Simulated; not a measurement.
## AcPb in the CuAu-type structure

Level of theory: DFT, PBEsol, scalar-relativistic, no spin polarisation; plane waves to 600 eV with PAW datasets, Γ-centred 8×8×8 mesh, 0.05 eV Gaussian smearing; PAW files: the program's generated set soft_2.

```
CELL_PARAMETERS angstrom
3.79488 0.00000 0.00000
0.00000 3.79488 0.00000
0.00000 0.00000 4.67886
ATOMIC_POSITIONS crystal
Ac 0.00000 0.00000 0.00000
Pb 0.50000 0.50000 0.50000
```

This is a trial structure made by placing the elements on a prototype's sites, so it needn't be the stable form.

The cell above was scaled in volume, and shape and atoms were relaxed at each volume within its symmetry. Energies are counted from the cell above.

```csv
V (Å³/atom),ΔE (meV/atom),P from the stress (GPa)
32.343,8.74,2.16
33.017,2.12,1.04
33.690,0.00,0.00
34.364,1.96,-0.91
35.038,7.46,-1.68
```

Problem. Do the energies and the pressures agree? Compare −ΔE/ΔV between neighbouring points (1 meV/Å³ = 0.1602 GPa) with the mean of their pressures.

Solution. 
```tsv
interval (Å³/atom)	−ΔE/ΔV (GPa)	mean P (GPa)
32.34 to 33.02	1.6	1.6
33.02 to 33.69	0.5	0.5
33.69 to 34.36	-0.5	-0.5
34.36 to 35.04	-1.3	-1.3
```
They differ by 0.03 GPa at most.

Problem. What do the two routes give for V0, B0 and B0′?

Solution. A third-order Birch–Murnaghan fit of the energies: V0 = 33.69 Å³/atom, B0 = 48 GPa, B0′ = 4.9. A polynomial of P in ln V, with B = −dP/d ln V at P = 0: V0 = 33.69 Å³/atom, B0 = 49 GPa, B0′ = 5.2. B0′ isn't converged to its last digit.

B0·V0 = 47.8 GPa × 33.69 Å³ = 10.06 eV/atom sets the scale: near the minimum ΔE ≈ ½ B0 V0 x², with x = V/V0 − 1, and a pressure of 0.5 GPa squeezes the volume by about 1 %. At the ends of the curve: x = −4.0 % predicts 8.1 meV/atom and the run gives 8.7; x = +4.0 % predicts 8.0 meV/atom and the run gives 7.5. Compression costs more and expansion less than the parabola says, since the crystal stiffens as it shrinks; B0′ measures that.

These numbers lack spin–orbit coupling. The run is a metal.

Wall times with 2 atoms in the input, where recorded: PBEsol fixed-volume relaxation (4 runs), 8.1 to 12 s each; PBEsol single point, 16 s. They ran on 4 threads (processor not recorded). The times give a sense of scale, and aren't a controlled comparison. The program was a development build.
